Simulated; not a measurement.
# Ho2As: competing structures

Method: DFT PBE, scalar-relativistic, plane waves, PAW, and for the lanthanide a 4f-in-core norm-conserving potential. Settings: cutoff 690 eV, Γ-centred meshes spaced at most about 0.3 Å⁻¹, and about 0.25 Å⁻¹ or finer for metals (2π included), Gaussian smearing. No spin polarisation.

Formation energies are uncorrected and refer to the elements' standard structures at the same level.

These are static total energies at zero pressure. Larger cells and other orderings weren't all tried, so the list isn't exhaustive. In Fm-3m, P4/mmm, P6/mmm, F-43m an odd number of valence electrons (the lanthanide is held trivalent, its 4f shell in the core) allows no gap without spin; another valence of the lanthanide, a larger cell or a magnetic state could open one. The reference form of As is held partly by dispersion forces, which this level lacks.

Invented guesses were relaxed alike, and ends that match in structure were merged. ΔE counts from the first row. Coordination counts As atoms around Ho (those within 1.25 times the shortest such distance or 1.15 times the sum of covalent radii, 1.27 where that leaves under three; a slash parts the counts of unlike sites). The ends were matched against large subsets of the Crystallography Open Database and the Materials Project, so a missing match doesn't prove that a structure is unreported.

```csv
#,reached from,type and space group,atoms,Å³/atom,coordination,ΔE (meV/atom),gap on mesh (eV),in databases
1,K2Te type (Fm-3m),"anti-fluorite, Fm-3m (No. 225)",3,25.7,Ho 4,0,0.00,no match
2,random cell,P4/mmm (No. 123),3,26.9,Ho 4,53,0.00,no match
3,random cell,P6/mmm (No. 191),3,24.1,Ho 6,814,0.00,no match
4,Cu2Se type (F-43m),F-43m (No. 216),3,29.0,Ho 4/6,963,0.00,no match
```

The lowest: Space group Fm-3m (No. 225), cubic, a = 6.760 Å. Ho is surrounded by 4 As at 2.93 Å and 6 Ho at 3.38 Å; around As lie 8 Ho at 2.93 Å. Its energy over the elements is −0.74 eV/atom. Whether it is stable depends on the other phases of the system, which aren't compared here. An observed structure of this formula, if there is one, may be missing.

```cif
data_structure
_symmetry_space_group_name_H-M 'P 1'
_symmetry_Int_Tables_number 1
_cell_length_a 4.7797
_cell_length_b 4.7797
_cell_length_c 4.7797
_cell_angle_alpha 60.000
_cell_angle_beta 60.000
_cell_angle_gamma 60.000
_cell_volume 77.21
loop_
_atom_site_label
_atom_site_type_symbol
_atom_site_fract_x
_atom_site_fract_y
_atom_site_fract_z
_atom_site_occupancy
Ho1 Ho 0.75000 0.75000 0.75000 1
Ho2 Ho 0.25000 0.25000 0.25000 1
As1 As 0.00000 0.00000 0.00000 1
```

The second: Space group P4/mmm (No. 123), tetragonal, a = 4.650 Å, c = 3.733 Å. Ho has 4 As at 2.98 Å, 4 Ho at 3.29 Å and 2 Ho at 3.73 Å; around As lie 8 Ho at 2.98 Å. Counting As atoms around Ho, the first and the second both have Ho 4. Cells relaxed within their symmetry can be saddle points. Some structure types and database cells were kept out of the candidates from the start, so a known form may be missing.

The lanthanide is trivalent by construction, without f bands, f moments or other valences. The reference runs of the other elements, and any phases without the lanthanide, used 420 eV, which shifts energies against them by under 10 meV/atom. The lanthanide's reference is the lowest of its hcp, dhcp and fcc cells.
